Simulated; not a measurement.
SrHfO3:
```cif
data_Hf4O12Sr4
_chemical_formula_sum 'Sr4 Hf4 O12'
_space_group_name_H-M_alt 'I4/mcm'
_space_group_IT_number 140
_space_group_name_Hall '-I 4 2c'
_cell_length_a 5.71429
_cell_length_b 5.71429
_cell_length_c 8.27121
_cell_angle_alpha 90.000
_cell_angle_beta 90.000
_cell_angle_gamma 90.000
loop_
_atom_site_label
_atom_site_type_symbol
_atom_site_symmetry_multiplicity
_atom_site_Wyckoff_symbol
_atom_site_fract_x
_atom_site_fract_y
_atom_site_fract_z
_atom_site_occupancy
Sr1 Sr 4 b 0.00000 0.50000 0.25000 1
Hf1 Hf 4 c 0.00000 0.00000 0.00000 1
O1 O 8 h 0.30743 0.19257 0.00000 1
O2 O 4 a 0.00000 0.00000 0.25000 1
```
(The calculation used a cell of 10 atoms; values per cell refer to that cell.)

Relaxed at zero pressure with plane-wave PAW PBEsol.

The volume is raised by 9 % and shape and atoms relax at that volume. What pressure results, and how do the axes share the change?

-11.5 GPa; a 3.4 %, b 3.4 %, c 2.0 %; the energy rises by 47 meV/atom.

The gap sampled on the k-mesh is 4.09 eV before. And after?

3.83 eV.

Give the new structure.


Space group I4/mcm (No. 140); a = 5.906 Å, b = 5.906 Å, c = 8.440 Å, α = 90.00°, β = 90.00°, γ = 90.00°

```
atom  site  symmetry       x       y       z
----  ----  --------  ------  ------  ------
Sr      4b      -42m  0.0000  0.5000  0.2500
Hf      4c     4/m..  0.0000  0.0000  0.0000
O       8h      m.2m  0.2967  0.2033  0.0000
O       4a       422  0.0000  0.0000  0.2500
```

The phase is kept; no other phase was compared at this pressure.

The first step of the workflow began from a Materials Project structure, measured or hypothetical; the Crystallography Open Database copy checked does not list it. COD files the formula under space group No. 62, 63, 221. Its standing as an ambient phase is unchecked. The cell was relaxed with PBEsol under the symmetry of its start; its stability against distortions is not shown here. The run is not spin-polarised. Scalar-relativistic: spin–orbit coupling is off unless named, which matters more the heavier the elements.

Potentials: the later of the program's two PAW sets.
